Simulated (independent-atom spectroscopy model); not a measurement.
## X-ray reflectivity of In₂O₃ / TiSi₂ / Al₂O₃

Model calculation of the specular X-ray reflectivity by Parratt recursion with Névot-Croce roughness and Henke factors; no beam divergence or background; θ is the grazing angle of incidence, not 2θ. Photon energy 8047.8 eV; layers from the top.

| layer | density (g/cm³) | thickness (nm) | roughness of its top (nm) |
| --- | --- | --- | --- |
| In₂O₃ | 6.86 | 10.9 | 0.65 |
| TiSi₂ | 3.61 | 4.88 | 0.57 |
| Al₂O₃ | 3.95 | substrate | 0.52 |

(θ (°), log₁₀ R): (0.100, -0.02), (0.150, -0.03), (0.200, -0.05), (0.250, -0.07), (0.300, -0.19), (0.350, -0.35), (0.400, -0.61), (0.450, -1.06), (0.500, -1.78), (0.550, -2.32), (0.600, -2.06), (0.650, -1.99), (0.700, -2.10), (0.750, -2.35), (0.800, -2.72), (0.850, -3.15), (0.900, -3.39), (0.950, -3.30), (1.000, -3.17), (1.050, -3.13), (1.100, -3.21), (1.150, -3.42), (1.200, -3.81), (1.250, -4.45), (1.300, -4.51), (1.350, -4.11), (1.400, -3.95), (1.450, -3.98), (1.500, -4.16), (1.550, -4.49), (1.600, -4.97), (1.650, -5.38), (1.700, -5.23), (1.750, -5.03), (1.800, -4.94), (1.850, -4.96), (1.900, -5.06), (1.950, -5.29), (2.000, -5.71), (2.050, -6.54), (2.100, -6.46), (2.150, -5.90), (2.200, -5.71), (2.250, -5.73), (2.300, -5.91), (2.350, -6.28), (2.400, -6.97), (2.450, -7.92), (2.500, -7.11), (2.550, -6.82)

The reflectivity stays below one half from 0.35° on. Away from its ends the grid shows 6 minima deeper than 0.02 in log₁₀ R, and log₁₀ R is -6.8 at 2.55°.
